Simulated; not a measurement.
A run. Input:

Input:
```yaml
crystal:
  lattice:
    - [0.0, 2.1339545674, 2.1339545674]
    - [2.1339545674, 0.0, 2.1339545674]
    - [2.1339545674, 2.1339545674, 0.0]
  atoms:
    - { symbol: Zn, position: [0.5, 0.5, 0.5] }
    - { symbol: O, position: [0.0, 0.0, 0.0] }
kpoints:
  mp_grid: { grid: [11, 11, 11] }
hamiltonian:
  xc: r2scan
  pseudopotentials: { paw: { folder: ./paw }, kind: paw }
scf:
  occupations: { method: fixed }
checkpoint: { read: static.run }
output: { write_density: true, elf: true, volumetric_format: npy }
basis: { fft_grid_basis: typed }
```

Output (shortened):

```
Pseudopotential: Zn, paw, valence charge 12
Pseudopotential: O, paw, valence charge 6
Functional definition: r2SCAN
Crystal: 2 atoms, lattice volume = 19.435 Å³
Basis set: ecut = 500 eV, 531 PW (Γ), exchange–correlation on 96×96×96 points (64 copies of the dense FFT grid, shifted against one another)
Bands: 13, of which v1, the nominal top of the filled ones, is band 9 counted from 1 (8 counted from 0)
Symmetry: 48 space group operations
Space group: Fm-3m (ITA 225), of the structure as read, at distance tolerance 2.7e-5 Å
k-points: 56 of 1331
Stability of the state it starts from, as read at its close in the unpolarized treatment …
iter 1 solved again at ethr=1.96e-6 eV; its pass at ethr=3.10e-3 eV (dr2=3.53e-4 eV) is discarded
SCF iter   1: F=—  HF=-3894.729986 eV  |F-HF|=—  |Δ(HF+E_count)|=         —  Δρ=3.69e-6  dr2=1.83e-9  dr2_τ=2.00e-10  ethr=1.96e-6  ⟨swp⟩=2.2  Hψ=5798  notcnv=0  defer=109
preconditioner: auto → none
SCF iter   2: F=—  HF=-3894.729986 eV  |F-HF|=—  |Δ(HF+E_count)|=   8.72e-8  Δρ=5.35e-6  dr2=4.03e-9  dr2_τ=4.74e-10  ethr=1.02e-11  ⟨swp⟩=8.0  Hψ=3621  notcnv=0
SCF iter   3: F=-3894.729986 eV  HF=-3894.729986 eV  |F-HF|=4.86e-10  |Δ(HF+E_count)|=  9.86e-10  Δρ=2.07e-6  dr2=5.91e-10  dr2_τ=6.80e-11  ethr=1.02e-11  ⟨swp⟩=1.0  Hψ=2184  notcnv=0
SCF 1 converged in 3 iterations: F = -3894.729986 eV  dr2 = 5.91e-10
SCF converged after 3 iterations
Free energy (F): -3894.729986 eV
Harris-Foulkes:  -3894.729986 eV  (|F-HF|=4.86e-10)
Internal energy: -3894.729986 eV  (E = F + TS)
E sigma→0 (E₀):  -3894.729986 eV
Fermi energy:    9.733521 eV
--- Per-component energies (eV) ---
  E_band       = 72.545770
  E_kinetic    = 315.287168
  E_local      = -1929.241504  (includes V_loc(G=0)·N_el)
  E_nonlocal   = 885.711946
  E_hartree    = 715.835702
  E_xc         = -140.488533
  E_vxc        = -152.560708  (∫ρ·V_xc dr)
  E_paw        = -2084.686970  (= ΣΔE_a)
  E_vpaw       = -487.076987  (= ΣTr[D̂ρ^β])
  E_aug_tail   = 0.000400  (compensation charges beyond the density's cutoff)
  E_vtau       = 8.754295  (kinetic-family band-sum trace: ∫τ·v_τ [+ j·A + Jᵃ·Aᵃ] dr)
  E_ewald      = -1656.933635
  E_core_change = -0.214558  (= ΣΔE_core)
  E_smearing   =  0.000000  (= −TS)
  E_closure    = 0.000000  (closes the sum)
  Σ components = -3894.729986   (vs F -3894.729986, Δ=0.00e0)
  [band-id]    e_kinetic+e_local+e_nonlocal+2·e_hartree+e_vxc+e_vpaw+e_augmentation_tail+e_vtau = 72.546014   (vs E_band 72.545770, Δ=2.44e-4)
--- Band table (eV; the first three rows and the last of 56) ---
  k-point 0: bands = ["-9.8427", "4.8017", "4.8017", "4.8017", "5.0040", "5.0040", "8.3148", "8.3148", "8.3148", "11.3217", "28.5779", "28.5779", "28.5779"]
  k-point 1: bands = ["-9.7522", "4.7362", "4.7891", "4.7891", "4.9194", "4.9194", "7.6514", "8.4583", "8.4583", "12.0783", "26.0294", "28.0915", "28.0915"]
  k-point 2: bands = ["-9.4993", "4.4300", "4.5436", "4.5436", "4.9458", "4.9458", "6.6665", "8.8049", "8.8049", "13.4373", "23.5634", "26.7425", "26.7425"]
  k-point 55: bands = ["-8.3063", "3.8639", "4.0722", "4.1532", "5.3038", "5.4363", "6.1997", "6.4068", "7.8347", "17.4587", "20.7759", "21.1767", "23.3235"]
```

Cost: very roughly 3 core-seconds on shared cores.

This is a known high-pressure phase of the composition, computed here at zero pressure and temperature. The r²SCAN relaxation kept the symmetry of its start; whether a distortion lowers the energy is not shown.

Potentials: the earlier of the program's two PAW sets.

The program is a plane-wave DFT code.
